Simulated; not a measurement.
TiPbO3 (tetragonal-perovskite type, space group P4mm)

Space group P4mm (No. 99); a = b = 3.8604 Å, c = 4.2601 Å, α = β = γ = 90.00°

```tsv
atom	site	symmetry	x	y	z
Ti	1b	4mm	0.5000	0.5000	0.4659
Pb	1a	4mm	0.0000	0.0000	0.0060
O	1b	4mm	0.5000	0.5000	0.8794
O	2c	2mm.	0.0000	0.5000	0.3774
```

Equation-of-state scan: isotropic scaling of the cell above, V₀ being its volume. The atoms relax within the cell's symmetry.

These are PBEsol (plane waves to 420 eV, PAW, scalar-relativistic) values and carry that method's errors. k mesh 9×9×8 (Γ-centred), Fermi-Dirac smearing 0.05 eV. E stands for the smeared free energy. Compression counts positive. With the shape held, the modulus is that of even scaling; a crystal free to change shape is softer. Spin-orbit coupling is left out, though Pb is heavy. TiPbO3 is run without spin polarisation. TiPbO3 was relaxed with its symmetry unable to fall. The zero of ΔE is the relaxed starting cell.

The scan covers V/V₀ from 0.940 to 1.060 in 11 points.

Q: What pressure does the cell carry at V/V₀ = 0.940?

A: 8.5 GPa.

Q: What is ΔE at V/V₀ = 0.940?

A: 18.7 meV/atom.

Q: What is ΔE at V/V₀ = 1.060?

A: 14.0 meV/atom.

(Under strain, the slope of the energy per volume gives the stress and its curvature an elastic modulus.)
